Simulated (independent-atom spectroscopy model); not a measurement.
**Microprobe k-ratios of LiFeOF**

Material: LiFeOF, density 4.034 g/cm³ (from a DFT-relaxed cell). Simulated microprobe data: single-scattering Monte Carlo (8000 tracks, Dirac elastic cross sections, Joy-Luo stopping), k-ratios against notional pure-element standards, absorption on the way out, no fluorescence or Coster-Kronig feeding. H to Be give no line. Absorption of lines under 1 keV comes from tables that are poor there, so their k-ratios are uncertain by tens of per cent; lines near an edge of the matrix are ill-defined too.

Beam 15 keV at normal incidence, take-off angle 40°.

```tsv
line	mass share (%)	k-ratio	k / mass fraction	escaping fraction	mean depth (nm)
Fe Kα	57.1	0.517	0.91	0.99	320
O Kα	16.4	0.131	0.80	0.48	480
F Kα	19.4	0.116	0.60	0.42	480
```

Run: 0.43 s of CPU time on 1 thread of Intel(R) Xeon(R) Processor @ 2.60GHz (shared host), peak memory 0.87 GiB. The time includes the standards where they had not yet been cached.
